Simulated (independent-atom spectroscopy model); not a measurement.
# Cs₃TlCl₆: ion backscattering

Material: Cs₃TlCl₆, density 3.331 g/cm³ (from a DFT-relaxed cell). Calculated for a thin film: kinematic factor at the mean atomic weight, Rutherford cross section in the laboratory frame with L'Ecuyer screening, area = atoms × cross section. Energy loss, isotope splitting and nuclear resonances are left out, resolution is ideal, and atoms about as light as the ion give no peak.

Conditions: 2 MeV ⁴He ions, scattering angle 170°.

```
energy (keV)  assignment  relative intensity  kinematic factor  cross section (b/sr)
        1275          Cl                18.8            0.6375                 0.370
        1775          Cs               100.0            0.8873                  3.93
        1850          Tl                71.9            0.9252                  8.48
```

Question: How do the shares of the listed intensity compare with the atomic fractions?

Answer: Cs: 52.4 % of the intensity, 30.0 % of the atoms; Tl: 37.7 % of the intensity, 10.0 % of the atoms; Cl: 9.9 % of the intensity, 60.0 % of the atoms. The Rutherford cross section grows roughly as Z².
